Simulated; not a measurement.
With PBE (plane waves, PAW), Fe2Si in the trigonal phase (P-3m1; Fe on 2d, Fe on 1a, Fe on 1b, Si on 2d) relaxes to a = 3.927 Å, c = 4.845 Å. Against the elements it lies at -37 kJ/mol-atom, with no fitted shifts.

Electronic character: metallic (no gap). The magnetic state found is antiferromagnetic.

The first step of the workflow began from a Materials Project structure, measured or hypothetical; the Crystallography Open Database copy checked does not list it. Whether it is the stable phase at ambient conditions was not checked. Symmetry was held in the PBE relaxation, as lowered by the spin order; whether a distortion lowers the energy is not shown. Magnetic state: antiferromagnetic, chosen from 5 collinear starts compared on coarse meshes (ties went to the first, and starts can fall back to one state), not a proven ground state. The references are the lowest solids computed at this level, not always the standard phases.

Potentials: the later of the program's two PAW sets.
